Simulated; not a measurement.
## Is this Mg₂SnO₃ stable against decomposition?

All numbers below come from DFT PBE, scalar-relativistic, plane waves, PAW. All cells share a 420 eV cutoff and Γ-centred k meshes spaced at most about 0.3 Å⁻¹ (2π included). No spin polarisation.

Formation energies are uncorrected and refer to the elements' standard structures at the same level (O₂ as a molecule). The references include grey tin.

Temperature and zero-point effects are left out. No dispersion correction is applied, so the spacing and binding between layers, chains or molecules are poorly described (SnO P4/nmm).

The competitors are the elements and 16 reference phases of this chemical system (from databases or known types, among them Mg15Sn, Mg2Sn, Mg2SnO4, Mg3Sn, Mg9Sn5, MgO, MgO2, MgSn), relaxed at the same level; other known phases may be missing.

The candidate was reached from: close-packed anion layers stacked ABA, repeated with a shift to B.

```
Mg Sn O
1.0
     1.56015    0.90076    8.40191
    -1.56015    0.90076    8.40191
     0.00000   -1.80151    8.40191
Mg Sn O
2 1 3
Direct
  0.38148 0.38148 0.38148
  0.61852 0.61852 0.61852
  0.50000 0.50000 0.50000
  0.00000 0.00000 0.00000
  0.76175 0.76175 0.76175
  0.23825 0.23825 0.23825
```

Task: Is it stable, and against what?

Result: Not stable. Its formation energy is -1.890 eV/atom. The lowest competing mixture at this composition is this:

| phase | space group | source | share of atoms | ΔE_f (eV/atom) |
| --- | --- | --- | --- | --- |
| MgO | Fm-3m (No. 225) | Materials Project | 0.6667 | -2.685 |
| SnO | P4/nmm (No. 129) | COD | 0.3333 | -1.261 |

The mixture lies at -2.210 eV/atom, and the candidate lies 0.32 eV/atom above it. The candidate matches no cell in the subsets of the Crystallography Open Database and the Materials Project at hand. The margin is far too high for a likely synthesis.
